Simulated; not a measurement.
A generated cell, not matched to a known phase here, of VH₂: P6₂22 (No. 180), hP9; a = b = 3.027 Å, c = 7.185 Å, α = β = 90.00°, γ = 120.00°; V 3d (0.500, 0.000, 0.500); H 6j (0.334, 0.167, 0.167). All values below come from PBEsol (plane waves to 420 eV, PAW, scalar-relativistic). Element references, the lowest calculated here: V (Im-3m), H (Pa-3, a generated molecular cell); gases are represented by their molecular solids.

Total energies (eV/atom, σ → 0; comparable only within this code, potentials and settings):

```
phase        E (eV/atom)
-----------  -----------
VH2 (P6₂22)     -972.157
V (Im-3m)      -2885.289
H (Pa-3)         -15.618
```

### Question
What is the formation energy of this P6₂22 form of VH2 from the elements?

### Answer
E_f = -972.157 − [1 × (-2885.289) + 2 × (-15.618)] / 3 = 0.02 eV/atom.

Energies as calculated here, no anion corrections, zero temperature, no zero-point energy; an uncalculated phase could lie lower. Values are rounded to 0.01 eV/atom. Not shown to be the ambient phase of their composition (a lower form may be missing, and a cell relaxed within its start's symmetry can be a saddle point): VH2 (P6₂22). Spin state reached: ferromagnetic (net 0.17 μB/atom); other spin orders were not run from this start.
